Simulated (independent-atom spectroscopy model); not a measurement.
Calculated for a thin film: kinematic factor at the mean atomic weight, Rutherford cross section in the laboratory frame with L'Ecuyer screening, area = atoms × cross section. Energy loss, isotope splitting and nuclear resonances are left out, resolution is ideal, and atoms about as light as the ion give no peak. Conditions: 2 MeV ⁴He ions, scattering angle 165°.

Q: Which composition gives this spectrum?

| energy (keV) | relative intensity |
| --- | --- |
| 1757 | 98.1 |
| 1833 | 100.0 |

In this model the signal per atom, relative to the largest, is 0.490 for the peak at 1757, 1.00 for the peak at 1833.

A. TaSb₂
B. Ta₃Sb
C. Ta₅Sb₄
D. Ta₂Sb

A: A. Assignments: 1757 Sb, 1833 Ta. Intensity over signal per atom gives Sb 98.1/0.490 ≈ 200, Ta 100.0/1.00 ≈ 100, in the ratio 2 : 1.
